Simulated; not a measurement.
According to plane-wave PAW PBEsol, Ti in the diamond structure (Fd-3m) relaxes to a = 5.865 Å. Ti has 4 nearest neighbours from 2.54 Å (tetrahedral).

Electronic character: metallic (no gap). The magnetic state found is ferromagnetic.

An equation-of-state fit gives a bulk modulus of 22.2 GPa. The relaxed-ion elastic constants in GPa are C11 = -17.6, C12 = 41.5, C44 = -149.

The start of the workflow was typed in or built on a structure type; neither database checked (COD, Materials Project) lists it. It is not the phase usual at ambient conditions (space group No. 194). The PBEsol relaxation kept the symmetry of its start. At this level the phase is mechanically unstable. Magnetic state: ferromagnetic, chosen from 4 collinear starts compared on coarse meshes (ties went to the first, and starts can fall back to one state), not a proven ground state. As this level gives no gap, shear constants depend on the k-mesh and smearing (Fermi–Dirac, 0.1 eV here).

Potentials: the earlier of the program's two PAW sets. The files were generated under PBE; for other functionals the program regenerates the frozen cores, and for LDA and PBEsol the local potential too.
